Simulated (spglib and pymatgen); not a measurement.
# MnF2 in P4₂/mnm

Space group P4₂/mnm (No. 136); a = b = 4.8731 Å, c = 3.3104 Å, α = β = γ = 90.00°

```csv
atom,site,symmetry,x,y,z
Mn,2a,m.mm,0.0000,0.0000,0.0000
F,4f,m.2m,0.3048,0.3048,0.0000
```

The cell is strained by -3 % along [001]; perpendicular directions and fractional coordinates are kept.

### Question
What space group results, and how do the sites split?

### Answer
Tetragonal, point group 4/mmm (order 16, from 16), Pearson symbol tP6. Geometry alone; nothing is said of energy. Sites in one of the equivalent settings:

Space group P4₂/mnm (No. 136); a = 4.873 Å, b = 4.873 Å, c = 3.211 Å, α = 90.00°, β = 90.00°, γ = 90.00°

| atom | site | symmetry | x | y | z |
|---|---|---|---|---|---|
| Mn | 2a | m.mm | 0.0000 | 0.0000 | 0.0000 |
| F | 4f | m.2m | 0.3048 | 0.3048 | 0.0000 |

Structure: Materials Project mp-560902, relaxed with DFT. By spglib and pymatgen, symprec 0.01 Å.
